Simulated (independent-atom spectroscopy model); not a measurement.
## Electron backscattering and penetration of YAl₂

Material: YAl₂, density 3.924 g/cm³ (from a DFT-relaxed cell). Monte Carlo simulation with 6000 electron tracks, free-atom Dirac elastic cross sections and the Joy-Luo stopping power; no straggling, secondaries or channelling.

Beam tilt 70° from the normal.

```
beam (keV)  backscatter coefficient  mean exit energy / beam energy  depth holding 99 % of tracks (nm)  median deposition depth (nm)  radius holding 90 % of exits (nm)
         2                     0.53                            0.75                                 52                            11                                 34
        20                     0.56                            0.81                               2100                           520                               1300
        30                     0.58                            0.82                               4000                          1000                               2500
```

Run: 1.4 s of CPU time on 1 thread of Intel(R) Xeon(R) Processor @ 2.60GHz (shared host), peak memory 0.87 GiB.
